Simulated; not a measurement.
A starting guess for MoPd:

```yaml
crystal:
  lattice:
    - [1.55663, -4.73324, 0.00000]
    - [1.55663, 4.73324, 0.00000]
    - [0.00000, 0.00000, 3.90681]
  atoms:
    - { symbol: Mo, position: [0.63900, 0.36100, 0.25000] }
    - { symbol: Pd, position: [0.91800, 0.08200, 0.25000] }
    - { symbol: Mo, position: [0.36100, 0.63900, 0.75000] }
    - { symbol: Pd, position: [0.08200, 0.91800, 0.75000] }
```

Problem. What pressure and largest force component does PBE (plane waves, PAW) find here?

Solution. 36.3 GPa and 2.90 eV/Å.

Problem. Cell and atoms are relaxed under the start's symmetry. What changes?

Solution. The volume grows by 6.8 % and the energy changes by -721 meV/atom; space group Cmcm. Structure at the end of this first relaxation, on an 11×11×9 k-mesh:
```yaml
crystal:
  lattice:
    - [1.32923, -5.31392, 0.00000]
    - [1.32923, 5.31392, 0.00000]
    - [0.00000, 0.00000, 4.35157]
  atoms:
    - { symbol: Mo, position: [0.67468, 0.32532, 0.25000] }
    - { symbol: Pd, position: [0.93077, 0.06923, 0.25000] }
    - { symbol: Mo, position: [0.32532, 0.67468, 0.75000] }
    - { symbol: Pd, position: [0.06923, 0.93077, 0.75000] }
```

The start of the workflow was typed in or built on a structure type; neither database checked (COD, Materials Project) lists it. Whether it is the stable phase at ambient conditions was not checked. Symmetry was held in the PBE relaxation; its stability against distortions is not shown here. The run is not spin-polarised.

Potentials: the later of the program's two PAW sets.
